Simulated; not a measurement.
**PIr and its competing phases**

Level of theory: DFT PBE, scalar-relativistic, plane waves, PAW. All cells share a 420 eV cutoff and Γ-centred k meshes spaced at most about 0.3 Å⁻¹ (about 0.25 or finer for metals, 2π included). No spin polarisation.

The zero of energy is the elements' standard structures at the same level; no fitted shifts are applied. The references include black phosphorus.

All energies are static (0 K, no zero-point motion). These runs have no spin–orbit coupling, which can matter for Ir. The reference form of P is held partly by dispersion forces, which this level lacks.

The competitors are the elements and 3 reference phases of this chemical system (from databases or known types: P2Ir, P3Ir, PIr2), relaxed at the same level; other known phases may be missing.

The candidate was reached from: MoP type (P-6m2).

```
P Ir
1.0
     3.52747    0.00000    0.00000
    -1.76373    3.05488    0.00000
     0.00000    0.00000    2.79675
P Ir
1 1
Cartesian
  0.0000 0.0000 0.0000
  0.0000 2.0366 1.3984
```

Task: Where does it stand against these competitors?

Result: Not stable. Its formation energy is -0.023 eV/atom. The lowest competing mixture at this composition is this:

```tsv
phase	space group	source	share of atoms	ΔE_f (eV/atom)
PIr2	Fm-3m (No. 225)	COD	0.5000	-0.400
P2Ir	P2_1/c (No. 14)	Materials Project	0.5000	-0.748
```

The mixture lies at -0.574 eV/atom, and the candidate lies 0.55 eV/atom above it. The candidate matches no cell in the subsets of the Crystallography Open Database and the Materials Project at hand. The margin is far too high for a likely synthesis. Shaken at random and relaxed again on a coarse mesh it fell by about 287 meV/atom, so it probably isn't a firm minimum. It has the tungsten carbide type.
